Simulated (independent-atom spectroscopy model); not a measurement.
## Microprobe k-ratios of Tl₄SnSe₃

Material: Tl₄SnSe₃, density 8.332 g/cm³ (from a DFT-relaxed cell). Simulated microprobe data: single-scattering Monte Carlo (8000 tracks, Dirac elastic cross sections, Joy-Luo stopping), k-ratios against notional pure-element standards, absorption on the way out, no fluorescence or Coster-Kronig feeding. H to Be give no line.

Beam 15 keV at normal incidence, take-off angle 40°.

```
 line  mass share (%)  k-ratio  k / mass fraction  escaping fraction  mean depth (nm)
Tl Mα            69.7    0.615               0.88               0.72              220
Sn Lα            10.1   0.0862               0.85               0.72              200
Se Lα            20.2    0.161               0.80               0.53              230
```

Run: 0.63 s of CPU time on 1 thread of Intel(R) Xeon(R) Processor @ 2.60GHz (shared host), peak memory 0.87 GiB. The time includes the standards where they had not yet been cached.
